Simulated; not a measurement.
**Calculated with an electronic-structure code: Zr3Sn, relaxation**

Run with:

```bash
dft run input.yaml --threads 2 --pin off --max-ram 3584MiB --backend cpu --events-out ev --progress --plain --runs-dir out
```

Input:

```yaml
crystal:
  lattice:
    - [6.00441, 0.0, 0.0]
    - [-3.002205, 5.199973, 0.0]
    - [0.0, 0.0, 4.803317]
  atoms:
    - { symbol: Sn, position: [0.3333, 0.6667, 0.25] }
    - { symbol: Sn, position: [0.6666, 0.3333, 0.75] }
    - { symbol: Zr, position: [0.833, 0.666, 0.25] }
    - { symbol: Zr, position: [0.167, 0.833, 0.75] }
    - { symbol: Zr, position: [0.334, 0.167, 0.25] }
    - { symbol: Zr, position: [0.167, 0.334, 0.75] }
    - { symbol: Zr, position: [0.833, 0.167, 0.25] }
    - { symbol: Zr, position: [0.666, 0.833, 0.75] }
  symmetry: { tolerance: 0.0003 }
kpoints:
  mp_grid: { grid: [5, 5, 5], shift: [0, 0, 0] }
magnetization:
  spin_polarized: false
scf:
  occupations: { method: cold, width: 0.0375 }
  lower_state_search: "off"
hamiltonian:
  pseudopotentials: { kind: paw }
  xc: r2scan
basis:
  ecutwfc: 500
  fft_grid_basis: typed
relax:
  max_steps: 40
  cell: { p_target: 0.0 }
output:
  forces: true
  stress: true
  eigenvalues: true
  bader: true
  populations: true
  elf: true
  write_potential: true
  volumetric_format: npy
  dos:
    e_range: [-12, 8]
    de: 0.05
    projected: { site_lists: { Sn: [Sn], Zr: [Zr] } }
  write_density: true
checkpoint:
  read: saved_state
```

Origin of the cell: a known structure type with other elements, at an estimated volume, so it need not be a known compound.

The saved state is a converged single point of the same cell.

Steps («new basis» is an SCF on plane waves selected anew at the same cell):

| step | ΔF (meV/atom) | max force component (eV/Å) | P (GPa) | volume (Å³) | SCF iterations | step was |
| --- | --- | --- | --- | --- | --- | --- |
| 1 | 0.0 | 0.313 | 25.52 | 149.97 | 6 | accepted |
| 2 | -234.5 | 0.001 | 5.72 | 170.05 | 7 | accepted |
| 3 | -252.4 | 0.032 | 1.01 | 176.83 | 7 | accepted |
| 4 | -253.1 | 0.025 | 0.10 | 178.37 | 5 | accepted |
| 5 | -253.2 | 0.020 | 0.02 | 178.52 | 6 | accepted |
| 6 | -253.2 | 0.002 | -0.01 | 178.55 | 5 | accepted |
| 7 | -255.3 | 0.003 | 0.03 | 178.55 | 7 | new basis |

Step 1, with forces in eV/Å:

```xyz
8
Lattice="6.004 0.000 0.000 -3.002 5.200 0.000 0.000 0.000 4.803" Properties=species:S:1:pos:R:3:forces:R:3 pbc="T T T" step=1
Sn    0.000    3.467    1.201    0.000    0.000    0.000
Sn    3.002    1.733    3.602    0.000    0.000    0.000
Zr    3.002    3.463    1.201    0.000   -0.313    0.000
Zr   -1.498    4.332    3.602    0.271   -0.157    0.000
Zr    1.504    0.868    1.201    0.271    0.157    0.000
Zr    0.000    1.737    3.602    0.000    0.313    0.000
Zr    4.500    0.868    1.201   -0.271    0.157    0.000
Zr    1.498    4.332    3.602   -0.271   -0.157    0.000
```

Step 2, with forces in eV/Å:

```xyz
8
Lattice="6.243 0.000 0.000 -3.122 5.407 0.000 0.000 0.000 5.037" Properties=species:S:1:pos:R:3:forces:R:3 pbc="T T T" step=2
Sn    0.000    3.605    1.259    0.000    0.000    0.000
Sn    3.122    1.802    3.778    0.000    0.000    0.000
Zr    3.122    3.585    1.259    0.000   -0.001    0.000
Zr   -1.543    4.496    3.778    0.001    0.000    0.000
Zr    1.578    0.911    1.259    0.001    0.000    0.000
Zr    0.000    1.822    3.778    0.000    0.001    0.000
Zr    4.665    0.911    1.259   -0.001    0.000    0.000
Zr    1.543    4.496    3.778   -0.001    0.000    0.000
```

Step 3, with forces in eV/Å:

```xyz
8
Lattice="6.310 0.000 0.000 -3.155 5.465 0.000 0.000 0.000 5.128" Properties=species:S:1:pos:R:3:forces:R:3 pbc="T T T" step=3
Sn    0.000    3.643    1.282    0.000    0.000    0.000
Sn    3.155    1.822    3.846    0.000    0.000    0.000
Zr    3.155    3.622    1.282    0.000    0.032    0.000
Zr   -1.560    4.544    3.846   -0.027    0.016    0.000
Zr    1.596    0.921    1.282   -0.027   -0.016    0.000
Zr    0.000    1.842    3.846    0.000   -0.032    0.000
Zr    4.715    0.921    1.282    0.027   -0.016    0.000
Zr    1.560    4.544    3.846    0.027    0.016    0.000
```

Step 4, with forces in eV/Å:

```xyz
8
Lattice="6.321 0.000 0.000 -3.160 5.474 0.000 0.000 0.000 5.155" Properties=species:S:1:pos:R:3:forces:R:3 pbc="T T T" step=4
Sn    0.000    3.649    1.289    0.000    0.000    0.000
Sn    3.160    1.825    3.866    0.000    0.000    0.000
Zr    3.160    3.630    1.289    0.000    0.025    0.000
Zr   -1.564    4.552    3.866   -0.021    0.012    0.000
Zr    1.597    0.922    1.289   -0.021   -0.012    0.000
Zr    0.000    1.844    3.866    0.000   -0.025    0.000
Zr    4.724    0.922    1.289    0.021   -0.012    0.000
Zr    1.564    4.552    3.866    0.021    0.012    0.000
```

Step 5, with forces in eV/Å:

```xyz
8
Lattice="6.318 0.000 0.000 -3.159 5.471 0.000 0.000 0.000 5.165" Properties=species:S:1:pos:R:3:forces:R:3 pbc="T T T" step=5
Sn    0.000    3.647    1.291    0.000    0.000    0.000
Sn    3.159    1.824    3.874    0.000    0.000    0.000
Zr    3.159    3.632    1.291    0.000   -0.020    0.000
Zr   -1.566    4.552    3.874    0.017   -0.010    0.000
Zr    1.592    0.919    1.291    0.017    0.010    0.000
Zr    0.000    1.839    3.874    0.000    0.020    0.000
Zr    4.725    0.919    1.291   -0.017    0.010    0.000
Zr    1.566    4.552    3.874   -0.017   -0.010    0.000
```

Step 7, with forces in eV/Å:

```xyz
8
Lattice="6.319 0.000 0.000 -3.160 5.473 0.000 0.000 0.000 5.163" Properties=species:S:1:pos:R:3:forces:R:3 pbc="T T T" step=7
Sn    0.000    3.648    1.291    0.000    0.000    0.000
Sn    3.160    1.824    3.872    0.000    0.000    0.000
Zr    3.160    3.632    1.291    0.000   -0.003    0.000
Zr   -1.565    4.552    3.872    0.002   -0.001    0.000
Zr    1.594    0.920    1.291    0.002    0.001    0.000
Zr    0.000    1.841    3.872    0.000    0.003    0.000
Zr    4.725    0.920    1.291   -0.002    0.001    0.000
Zr    1.565    4.552    3.872   -0.002   -0.001    0.000
```

```
Free energy lowered by  : 255.3 meV/atom
Volume change           : 19.06 %
Final pressure          : 0.03 GPa
Relaxation steps listed : 7
```

Caveats: no moments, though an odd count or open d shells may carry them; the relaxation held the start's symmetry, so the end may be a saddle point.

The run took 100 s on 2 threads of Arm Neoverse V1 (shared host), peak memory 0.99 GiB, from a saved density.
